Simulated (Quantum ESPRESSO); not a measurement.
```yaml
crystal:
  lattice:
    - [4.14986, 0.00000, 0.00000]
    - [-2.07493, 3.59388, 0.00000]
    - [0.00000, 0.00000, 7.32650]
  atoms:
    - { symbol: La, position: [0.66667, 0.33333, 0.75000] }
    - { symbol: La, position: [0.33333, 0.66667, 0.25000] }
    - { symbol: F, position: [0.33333, 0.66667, 0.92003] }
    - { symbol: F, position: [0.66667, 0.33333, 0.07997] }
    - { symbol: F, position: [0.66667, 0.33333, 0.42003] }
    - { symbol: F, position: [0.33333, 0.66667, 0.57997] }
    - { symbol: F, position: [0.00000, 0.00000, 0.25000] }
    - { symbol: F, position: [0.00000, 0.00000, 0.75000] }
```
Geometry: a computed entry of the Materials Project; it was not checked against measured cells. It is LaF3 in P6₃/mmc; whether this form has been observed was not checked. Stability against distortions was not tested. The run has no spin polarisation.

With PBE (a modified build of Quantum ESPRESSO; gradients by PAW reconstruction on its ground state; JTH PAW datasets, 30 Ha):

```csv
quantity,PBE
Vzz La (a.u.),-0.255
Vzz F1 (a.u.),0.047
Vzz F2 (a.u.),-0.250
```

Cores are frozen. Against all-electron runs on small test molecules, this scheme's |Vzz| missed by −6 to +4 % (−29 % in KF) on F. La had no test against all-electron runs. Spin–orbit coupling is left out, a limit on La. The structure is static (0 K, no zero-point motion).

### Question
What does the LDA, on its own JTH datasets and the same geometry, give?

### Answer
```csv
quantity,LDA,LDA − PBE
Vzz La (a.u.),-0.275,-0.020
Vzz F1 (a.u.),0.030,-0.016
Vzz F2 (a.u.),-0.231,+0.019
```

As single numbers, gradients under 0.02 a.u. lie near what cutoff and mesh leave (some 0.003 a.u. in our sweeps).
